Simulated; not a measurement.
**Zone-centre modes in K₂NaInI₆**

Computed with DFT PBE, scalar-relativistic, plane waves, PAW. The runs took a 420 eV cutoff, a Γ-centred 4×4×4 mesh and Gaussian smearing (0.05 eV). No spin polarisation.

The undisturbed cell (relaxed at this level; it needn't be the usual structure):

```
K Na In I
1.0
     0.00000    6.06846    6.06846
     6.06846    0.00000    6.06846
     6.06846    6.06846    0.00000
K Na In I
2 1 1 6
Cartesian
  9.1027 9.1027 9.1027
  3.0342 3.0342 3.0342
  6.0685 6.0685 6.0685
  0.0000 0.0000 0.0000
  2.9361 6.0685 6.0685
  6.0685 6.0685 2.9361
  9.2008 6.0685 6.0685
  6.0685 2.9361 6.0685
  6.0685 9.2008 6.0685
  6.0685 6.0685 9.2008
```

Harmonic modes by finite displacements of 0.02 Å, without the LO–TO term.

Task: At this geometry, is the structure stable against these modes?

Result: No: 9 modes are unstable, the strongest at 39i cm⁻¹.

Task: List the wavenumbers in cm⁻¹.

Result: 39i, 39i, 39i, 36i, 36i, 36i, 34i, 34i, 34i, 0, 0, 0, 19, 19, 19, 48, 48, 48, 53, 53, 53, 73, 73, 122, 131, 131, 131, 142, 142, 142.

Cost: 1 run of about 2.3 core-minutes, on Intel Xeon 6975P-C (Granite Rapids) (shared hosts).